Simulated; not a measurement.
## Understanding WC-type AcP from first principles

The computed numbers are results of r²SCAN, scalar-relativistic (no spin polarisation) in a plane-wave PAW code at 600 eV, 10×10×10 k-mesh, Gaussian smearing of 0.05 eV. The datasets are the program's generated set soft_2.

The structure was built from a prototype; whether the compound forms in it isn't claimed.

The relaxed structure (symmetry read at 0.01 Å). The structure is hexagonal, space group P-6m2 (No. 187). The conventional cell has a = 4.284 Å, b = 4.284 Å, c = 3.923 Å, α = 90.00°, β = 90.00°, γ = 120.00°. Ac (site symmetry -6m2) is surrounded by 6 P at 3.16 Å. P (site symmetry -6m2) has 6 Ac at 3.16 Å as nearest neighbours. (Shells end 15 % past the nearest neighbour.)

Task: Should it be a metal or an insulator?

Result: Formal charges Ac³⁺, P³⁻ balance and leave closed shells on every ion, so a gap is expected, but the run's is only 0.05 eV, under the smearing width; semilocal functionals make gaps too small.

Task: How ionic is it?

Result: Bader charges against formal ones: Ac +1.82 (+3), P −1.82 (−3). The cations give up 61 % of the formal charge; Bader charges stay under formal ones because the anions' density reaches into the cations' basins, the more so the higher the formal charge and the softer the anion.

Task: How stiff is it, in energy terms?

Result: B0·V0 = 61.9 GPa × 31.22 Å³ = 12.05 eV/atom sets the scale: near the minimum ΔE ≈ ½ B0 V0 x², with x = V/V0 − 1, and a pressure of 0.6 GPa squeezes the volume by about 1 %. At the ends of the curve: x = −4.1 % predicts 10.3 meV/atom and the run gives 11.0; x = +6.9 % predicts 28.4 meV/atom and the run gives 25.5. The curve is steeper than the parabola on the compressed side and flatter on the expanded side: the bulk modulus rises with pressure.

All results together:

| Property | Result |
| --- | --- |
| Volume | 31.18 Å³/atom |
| Band gap | 0.05 eV (close to the smearing width) |
| Smallest direct gap | 0.05 eV |
| Bader charges | Ac 1.82; P -1.82 e |
| f electrons (orthogonalised atomic orbitals) | Ac 0.47 |
| Formation energy from the elements (0 K, uncorrected) | -1.48 eV/atom |
| Bulk modulus (Birch–Murnaghan) | 62 GPa |
| Pressure derivative B0′ | 3.8 |

Spin–orbit coupling, which matters for such heavy elements, is left out.

Wall time of the runs with 2 atoms in the input, where recorded: r2SCAN fixed-volume relaxation (5 runs), 1.8 to 2.1 min each; r2SCAN single point, 1.9 min. They ran on 2 threads of Arm Neoverse N1. Launch command: `dft run input.yaml --threads 2 --pin off --max-ram 3072MiB --backend cpu --events-out ev --progress --plain --runs-dir out`. Each time covers all that its run computed. The hosts were shared, so the times are rough. The program was a development build.
